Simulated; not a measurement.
KMgH3:
```
KMgH3
1.0
    3.99205     0.00000     0.00000
    0.00000     3.99205     0.00000
    0.00000     0.00000     3.99205
K Mg H
1 1 3
Direct
  0.00000   0.00000   0.00000
  0.50000   0.50000   0.50000
  0.50000   0.00000   0.50000
  0.00000   0.50000   0.50000
  0.50000   0.50000   0.00000
```

Relaxed with DFT-r²SCAN with PAW potentials. Indices refer to the conventional cell of Pm-3m, a = 3.9920 Å, b = 3.9920 Å, c = 3.9920 Å, α = 90.00°, β = 90.00°, γ = 90.00°.

**Question.** Simulate the powder diffraction pattern (neutron, λ = 1.5401 Å; lines above 1 %) up to 2θ = 90°.

**Answer.** Simulated powder pattern, neutron, λ = 1.5401 Å (kinematic, ideal powder, no thermal factors, coherent scattering alone; the 30 strongest lines at most, above 1 %, up to 2θ = 90°):

```csv
2θ (°),d (Å),I/Imax (%),hkl
22.24,3.992,2.5,(100)
31.66,2.823,100,(110)
39.04,2.305,46,(111)
51.10,1.785,2.2,(210)
56.39,1.630,73,(211)
70.72,1.331,1.7,(221)+(300)
75.18,1.262,49,(310)
79.55,1.204,47,(311)
88.13,1.107,1.0,(320)
```

The first step of the workflow began from a Materials Project structure, measured or hypothetical; the Crystallography Open Database files this formula in space group No. 221, but the cells were not matched. Whether it is the stable phase at ambient conditions was not checked. The r²SCAN relaxation kept the symmetry of its start; whether a distortion lowers the energy is not shown.

Potentials: the later of the program's two PAW sets.
